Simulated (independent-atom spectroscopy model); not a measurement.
## X-ray reflectivity of HfO₂ / Rh / TaN / GaN

Calculated: specular X-ray reflectivity by Parratt recursion with Névot-Croce roughness and Henke factors; no beam divergence or background; θ is the grazing angle of incidence, not 2θ. Photon energy 6930.3 eV; layers from the top.

```tsv
layer	density (g/cm³)	thickness (nm)	roughness of its top (nm)
HfO₂	9.24	2.3	0.67
Rh	11.16	4.85	0.63
TaN	12.74	7.77	0.51
GaN	6.15	substrate	0.12
```

```csv
θ (°),log₁₀ R
0.1,-0.02
0.15,-0.02
0.2,-0.03
0.25,-0.05
0.3,-0.06
0.35,-0.08
0.4,-0.10
0.45,-0.15
0.5,-0.25
0.55,-0.50
0.6,-1.11
0.65,-1.79
0.7,-1.49
0.75,-1.53
0.8,-1.86
0.85,-2.62
0.9,-3.41
0.95,-2.60
1,-2.45
1.05,-2.59
1.1,-3.03
1.15,-4.12
1.2,-3.64
1.25,-3.15
1.3,-3.06
1.35,-3.23
1.4,-3.69
1.45,-4.71
1.5,-3.99
1.55,-3.55
1.6,-3.43
1.65,-3.53
1.7,-3.86
1.75,-4.61
1.8,-4.78
1.85,-4.07
1.9,-3.82
1.95,-3.79
2,-3.94
2.05,-4.31
```

The reflectivity stays below one half from 0.55° on. Away from its ends the grid shows 5 minima deeper than 0.02 in log₁₀ R, and log₁₀ R is -4.3 at 2.05°.
